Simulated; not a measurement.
Al2ZnSe4 in space group I-4 (No. 82; Al on 2d, Al on 2b, Zn on 2a, Se on 8g) is relaxed with PBE (plane waves, PAW). What lattice parameters of the conventional cell result?

a = 5.626 Å, c = 10.984 Å.

Give the free coordinates with the occupied sites.

In one choice of origin and axes:

```
atom  site  symmetry       x       y       z
----  ----  --------  ------  ------  ------
Al      2d      -4..  0.5000  0.0000  0.2500
Al      2b      -4..  0.0000  0.0000  0.5000
Zn      2a      -4..  0.0000  0.0000  0.0000
Se      8g         1  0.2373  0.2518  0.3680
```

Is it a metal or does it have a gap at this level?

A gap of 2.15 eV, direct.

The first step of the workflow began from a Materials Project structure, measured or hypothetical; the Crystallography Open Database files this formula in space group No. 82, but the cells were not matched. Whether it is the stable phase at ambient conditions was not checked. Symmetry was held in the PBE relaxation; whether a distortion lowers the energy is not shown. Spin–orbit coupling is left out wherever it is not named.

Potentials: the later of the program's two PAW sets.
